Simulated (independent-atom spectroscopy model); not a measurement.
## Electron backscattering and penetration of Ni₆SnSb

Material: Ni₆SnSb, density 9.828 g/cm³ (from a DFT-relaxed cell). Monte Carlo simulation with 6000 electron tracks, free-atom Dirac elastic cross sections and the Joy-Luo stopping power; no straggling, secondaries or channelling.

Beam tilt 45° from the normal.

| beam (keV) | backscatter coefficient | mean exit energy / beam energy | depth holding 99 % of tracks (nm) | median deposition depth (nm) | radius holding 90 % of exits (nm) |
| --- | --- | --- | --- | --- | --- |
| 7 | 0.44 | 0.74 | 160 | 44 | 95 |
| 10 | 0.45 | 0.75 | 280 | 78 | 170 |
| 20 | 0.44 | 0.76 | 870 | 240 | 510 |

Run: 1.0 s of CPU time on 1 thread of Intel(R) Xeon(R) Processor @ 2.60GHz (shared host), peak memory 0.87 GiB.
